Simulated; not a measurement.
KNbO$_{3}$ (space group Amm2)

```xyz
5
Lattice="3.9617 0.0000 0.0000 0.0000 2.8423 2.8515 0.0000 -2.8423 2.8515" Properties=species:S:1:pos:R:3 pbc="T T T"
K      1.9809     0.0000     2.9233
Nb     0.0000     0.0000     0.0008
O      0.0000     1.4334     1.6022
O      0.0000    -1.4334     1.6022
O      1.9809     0.0000     0.1905
```

The slice is a (010) plane (indices of the conventional cell) through the point (0.000, 0.029, 0.533) (fractional), spanned by u = [100] and v = [011] in vectors of this cell: u (3.96 Å) and v (5.70 Å, at 90° to u). It covers one period; positions are fractions (u, v).

Level of theory: PBEsol (plane waves to 420 eV, PAW, scalar-relativistic). k mesh 8×8×8. Inside the PAW spheres the values are not all-electron values, and peaks at nuclei hang on which shells count as valence. KNbO3 is run without spin polarisation. KNbO3 was relaxed with its symmetry unable to fall.

Q: Sketch the valence electron density on this plane as a map.

A: 
```
|99753100013579|
|77542100012457|
|55432111112345|
|33321122211233|
|33221222221223|
|43321122211233|
|55432111112345|
|77642111112467|
|99753100013579|
|99753100013579|
|99753100013579|
|77542100012457|
|55432111112345|
|33321122211233|
|33221222221223|
|43322122212233|
|55432111112345|
|77642111112467|
|99753100013579|
|99753100013579|
```
Scale: ten equal steps from -1.65 (start of '0') to 0.88 (end of '9'), in the order '0123456789'. Values: log₁₀ of the valence density in e/Å³. The map has 14 points along u (one character each, u = 0 at the left) and 20 along v (v = 0 in the bottom row). The scale is logarithmic, as a density can span decades between atoms and voids.
